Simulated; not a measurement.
Input file for the program:

Input:
```yaml
crystal:
  lattice:
    - [3.2791463818, 0.0, 0.0]
    - [-1.6395731909, 2.8398240694, 0.0]
    - [0.0, 0.0, 12.7819867482]
  atoms:
    - { symbol: W, position: [0.6666666667, 0.3333333333, 0.75] }
    - { symbol: W, position: [0.3333333333, 0.6666666667, 0.25] }
    - { symbol: Se, position: [0.3333333333, 0.6666666667, 0.8817617987] }
    - { symbol: Se, position: [0.6666666667, 0.3333333333, 0.1182382013] }
    - { symbol: Se, position: [0.6666666667, 0.3333333333, 0.3817617987] }
    - { symbol: Se, position: [0.3333333333, 0.6666666667, 0.6182382013] }
kpoints:
  mp_grid: { grid: [10, 10, 3] }
basis: { xc_grid: 2 }
hamiltonian:
  xc: pbe
  dispersion: d3bj
  pseudopotentials: { paw: { folder: ./paw }, kind: paw }
scf:
  occupations: { method: gaussian, width: 0.01 }
relax:
  f_tol: 0.01
  max_steps: 60
  cell: { stress_tol: 0.015 }
output: { eigenvalues: true }
```

Output (shortened):

```
Pseudopotential: W, paw, valence charge 14
Pseudopotential: Se, paw, valence charge 16
Functional definition: PBE
Crystal: 6 atoms, lattice volume = 119.028 Å³
Basis set: ecut = 420 eV, 2347 PW (Γ), exchange–correlation on 48×48×180 points (8 copies of the dense FFT grid, shifted against one another)
Bands: 56, of which v1, the nominal top of the filled ones, is band 46 counted from 1 (45 counted from 0)
Symmetry: 24 space group operations
Space group: P63/mmc (ITA 194), of the structure as read, at distance tolerance 4.9e-5 Å
k-points: 28 of 300
SCF iter   1: F=—  HF=-42655.272622 eV  |F-HF|=—  |Δ(HF+E_count)|=         —  Δρ=3.65e-2  dr2=5.60e0  ethr=3.10e-3  ⟨swp⟩=6.3  Hψ=5446  notcnv=0  defer=2
preconditioner: auto → Resta (q_TF=auto, 2.614 Å⁻¹)
SCF iter   2: F=—  HF=-42654.471040 eV  |F-HF|=—  |Δ(HF+E_count)|=   8.02e-1  Δρ=2.27e-2  dr2=8.22e-1  ethr=3.10e-3  ⟨swp⟩=2.5  Hψ=2174  notcnv=0  defer=68
SCF iter   3: F=—  HF=-42654.287876 eV  |F-HF|=—  |Δ(HF+E_count)|=   1.83e-1  Δρ=8.87e-3  dr2=2.57e-1  ethr=8.94e-4  ⟨swp⟩=2.0  Hψ=2110  notcnv=0  defer=68
SCF iter   4: F=—  HF=-42654.243836 eV  |F-HF|=—  |Δ(HF+E_count)|=   4.40e-2  Δρ=2.40e-3  dr2=8.92e-3  ethr=2.80e-4  ⟨swp⟩=2.3  Hψ=2122  notcnv=0  defer=68
SCF iter   5: F=—  HF=-42654.244893 eV  |F-HF|=—  |Δ(HF+E_count)|=   1.06e-3  Δρ=1.04e-3  dr2=2.00e-3  ethr=9.70e-6  ⟨swp⟩=2.0  Hψ=3017  notcnv=0  defer=68
SCF iter   6: F=—  HF=-42654.245718 eV  |F-HF|=—  |Δ(HF+E_count)|=   8.25e-4  Δρ=4.06e-4  dr2=2.00e-4  ethr=2.18e-6  ⟨swp⟩=2.0  Hψ=2944  notcnv=0  defer=68
SCF iter   7: F=—  HF=-42654.245984 eV  |F-HF|=—  |Δ(HF+E_count)|=   2.65e-4  Δρ=9.26e-5  dr2=9.02e-6  ethr=2.17e-7  ⟨swp⟩=2.0  Hψ=2135  notcnv=0  defer=68
SCF iter   8: F=—  HF=-42654.245971 eV  |F-HF|=—  |Δ(HF+E_count)|=   1.29e-5  Δρ=3.20e-5  dr2=1.13e-6  ethr=9.81e-9  ⟨swp⟩=2.0  Hψ=2760  notcnv=0  defer=68
SCF iter   9: F=-42654.245974 eV  HF=-42654.245974 eV  |F-HF|=1.91e-8  |Δ(HF+E_count)|=   2.69e-6  Δρ=8.96e-6  dr2=6.32e-8  ethr=1.09e-10  ⟨swp⟩=9.7  Hψ=7328  notcnv=0
SCF 1 converged in 9 iterations: F = -42654.245974 eV  dr2 = 6.32e-8
relax step   1: F+E_penalty+E_count = -42654.24597354 eV  Δ(F+E_penalty+E_count) = +0.000e0 eV  max|allowed force component| = 1.070e-3 eV/Å  Δτ_max = 0.0000 Å  P = -0.002 GPa  Ω = 119.028 Å³  (9 SCF iters, dr2 threshold 1.00e-7 eV, accepted)
Crystal: 6 atoms, lattice volume = 119.028 Å³
iter 1 solved again at ethr=8.38e-8 eV; its pass at ethr=3.10e-3 eV (dr2=7.71e-5 eV) is discarded
SCF iter   1: F=—  HF=-42654.245998 eV  |F-HF|=—  |Δ(HF+E_count)|=         —  Δρ=8.90e-6  dr2=5.93e-8  ethr=8.38e-8  ⟨swp⟩=3.6  Hψ=9917  notcnv=0
preconditioner: auto → Resta (q_TF=auto, 2.614 Å⁻¹)
SCF iter   2: F=—  HF=-42654.245974 eV  |F-HF|=—  |Δ(HF+E_count)|=   2.43e-5  Δρ=5.52e-6  dr2=2.13e-8  ethr=6.45e-11  ⟨swp⟩=2.5  Hψ=2871  notcnv=0
SCF iter   3: F=—  HF=-42654.245974 eV  |F-HF|=—  |Δ(HF+E_count)|=   1.83e-8  Δρ=2.18e-6  dr2=7.21e-9  ethr=2.31e-11  ⟨swp⟩=2.0  Hψ=2066  notcnv=0
SCF iter   4: F=—  HF=-42654.245974 eV  |F-HF|=—  |Δ(HF+E_count)|=   4.03e-9  Δρ=6.68e-7  dr2=7.28e-10  ethr=7.84e-12  ⟨swp⟩=2.0  Hψ=2026  notcnv=0
SCF iter   5: F=—  HF=-42654.245974 eV  |F-HF|=—  |Δ(HF+E_count)|=  9.24e-10  Δρ=2.98e-7  dr2=1.20e-10  ethr=1.00e-12  ⟨swp⟩=2.0  Hψ=2041  notcnv=0
SCF iter   6: F=—  HF=-42654.245974 eV  |F-HF|=—  |Δ(HF+E_count)|=  2.55e-10  Δρ=1.31e-7  dr2=2.04e-11  ethr=1.00e-12  ⟨swp⟩=2.0  Hψ=1924  notcnv=0
SCF iter   7: F=-42654.245974 eV  HF=-42654.245974 eV  |F-HF|=1.46e-11  |Δ(HF+E_count)|=    0.00e0  Δρ=2.43e-8  dr2=1.94e-12  ethr=1.00e-12  ⟨swp⟩=5.3  Hψ=6743  notcnv=0
SCF 2 converged in 7 iterations: F = -42654.245974 eV  dr2 = 1.94e-12
relax step   2: F+E_penalty+E_count = -42654.24597357 eV  Δ(F+E_penalty+E_count) = -2.859e-8 eV  max|allowed force component| = 1.123e-3 eV/Å  Δτ_max = 0.0000 Å  P = -0.002 GPa  Ω = 119.028 Å³  stress off target by 7.54e-3 GPa  SCF on the basis re-selected at …
basis re-selected at this cell: Δ(F+E_penalty+E_count) = -2.859e-8 eV, ΔP = +0.000 GPa vs the last step
the relaxation is at rest under the 24 symmetry operations that the run kept from its start: a minimum is not shown …
SCF converged after 7 iterations
Free energy (F): -42654.245974 eV
Harris-Foulkes:  -42654.245974 eV  (|F-HF|=1.46e-11)
Internal energy: -42654.245974 eV  (E = F + TS)
E sigma→0 (E₀):  -42654.245974 eV
Fermi energy:    13.427234 eV
--- Per-component energies (eV) ---
  E_band       = -1684.564235
  E_kinetic    = 1290.426528
  E_local      = -11857.370750  (includes V_loc(G=0)·N_el)
  E_nonlocal   = -1467.599697
  E_hartree    = 6126.498445
  E_xc         = -878.201303
  E_vxc        = -827.680120  (∫ρ·V_xc dr)
  E_paw        = -25675.007630  (= ΣΔE_a)
  E_vpaw       = -1075.335719  (= ΣTr[D̂ρ^β])
  E_aug_tail   = -0.001264  (compensation charges beyond the density's cutoff)
  E_ewald      = -10190.135332
  E_disp       = -2.854971  (pairwise vdW)
  E_smearing   =  0.000000  (= −TS)
  E_closure    = 0.000000  (closes the sum)
  Σ components = -42654.245974   (vs F -42654.245974, Δ=0.00e0)
  [band-id]    e_kinetic+e_local+e_nonlocal+2·e_hartree+e_vxc+e_vpaw+e_augmentation_tail = -1684.564132   (vs E_band -1684.564235, Δ=1.03e-4)
--- Forces (eV/Å), atoms counted from 1 ---
  atom   1  W      0.00000000     0.00000000     0.00000000
  atom   2  W      0.00000000     0.00000000     0.00000000
  atom   3  Se     0.00000000     0.00000000    -0.00112276
  atom   4  Se     0.00000000     0.00000000     0.00112276
  atom   5  Se     0.00000000     0.00000000    -0.00112276
  atom   6  Se     0.00000000     0.00000000     0.00112276
  max |Σ_I F_I| component: 4.97e-17 eV/Å
--- Stress (GPa, compression-positive) ---
       -0.007129       0.000000       0.000000
        0.000000      -0.007129       0.000000
        0.000000       0.000000       0.007544
  P = ⅓ Tr σ = -0.0022 GPa (-0.022 kbar)
--- Band table (eV; the first three rows and the last of 28) ---
  k-point 0: bands = ["-61.3168", "-61.3168", "-34.9139", "-34.9139", "-34.9139", "-34.9139", "-34.9134", "-34.9134", "-34.9133", "-34.9133", "-34.8870", "-34.8870", "-34.8865", "-34.8865", "-34.8859", "-34.8859", "-34.8854", "-34.8854", "-34.8760", …
  k-point 1: bands = ["-61.3168", "-61.3168", "-34.9139", "-34.9139", "-34.9139", "-34.9139", "-34.9134", "-34.9134", "-34.9133", "-34.9133", "-34.8869", "-34.8869", "-34.8867", "-34.8867", "-34.8857", "-34.8857", "-34.8855", "-34.8855", "-34.8759", …
  k-point 2: bands = ["-61.3158", "-61.3158", "-34.9139", "-34.9138", "-34.9135", "-34.9135", "-34.9134", "-34.9134", "-34.9130", "-34.9129", "-34.8871", "-34.8871", "-34.8866", "-34.8866", "-34.8861", "-34.8859", "-34.8857", "-34.8855", "-34.8758", …
  k-point 27: bands = ["-61.3050", "-61.3050", "-34.9124", "-34.9123", "-34.9113", "-34.9113", "-34.9104", "-34.9104", "-34.9103", "-34.9103", "-34.8888", "-34.8885", "-34.8879", "-34.8879", "-34.8869", "-34.8868", "-34.8868", "-34.8866", "-34.8736", …
--- Relaxed structure (1 steps of the walk, 1 accepted, 1 SCFs on fresh bases) ---
  F+E_penalty+E_count = -42654.24597357 eV   max|allowed force component| = 1.123e-3 eV/Å   (the final SCF, on the basis selected at the relaxed cell)
  cell:  # Å, volume = 119.0284 Å³
    - [3.2791463818192685, 0.0, 0.0]
    - [-1.6395731909096343, 2.839824069383313, 0.0]
    - [0.0, 0.0, 12.7819867482]
  atoms:
    - { symbol: W, position: [0.6666666666666667, 0.33333333333333337, 0.7500000000000001] }
    - { symbol: W, position: [0.33333333333333337, 0.6666666666666667, 0.25] }
    - { symbol: Se, position: [0.33333333333333337, 0.6666666666666667, 0.8817617987000002] }
    - { symbol: Se, position: [0.6666666666666667, 0.33333333333333337, 0.1182382013] }
    - { symbol: Se, position: [0.6666666666666667, 0.33333333333333337, 0.3817617987] }
    - { symbol: Se, position: [0.33333333333333337, 0.6666666666666667, 0.6182382013] }
```

Cost: roughly 26 core-seconds on shared cores.

Space group P6_3/mmc. The PBE+D3(BJ) relaxation kept the symmetry of its start. The run is not spin-polarised. Scalar-relativistic: spin–orbit coupling is off unless named, which matters more the heavier the elements.

Potentials: the earlier of the program's two PAW sets.

The program is a plane-wave DFT code.
